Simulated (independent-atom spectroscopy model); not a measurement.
Simulated: angle-resolved photoelectron peak ratio of a uniform film on a substrate, with effective attenuation lengths from TPP-2M inelastic mean free paths (nominal band gaps) corrected for elastic scattering by the single-scattering albedo, Dirac-Hartree-Slater cross sections, magic-angle geometry in the dipole approximation. Angles are from the surface normal. Film CuO (5.56 g/cm³) on SrTiO₃ (5.12 g/cm³), photon energy 1486.7 eV, peaks Cu 2p3/2 (film) and Ti 2p3/2 (substrate).

Attenuation lengths: 0.991 nm for the film peak in the film, 1.66 nm for the substrate peak in the film and 1.69 nm in the substrate.

Problem. The model is R = R∞·[1 − exp(−d/(L_f cos θ))]/exp(−d/(L_s cos θ)), with L_f and L_s the lengths of the film and substrate peaks in the film, and R∞ = 4.791 the ratio of the two bulk signals. How thick is the film?

```tsv
emission angle (°)	film/substrate ratio
0	19.9
10	20.4
20	22.2
30	25.8
40	33.0
45	39.3
50	49.0
55	65.6
```

Solution. d = 2.5 nm. At normal emission 1 − exp(−d/L_f) = 0.920 and exp(−d/L_s) = 0.221, which gives R ≈ 19.9.
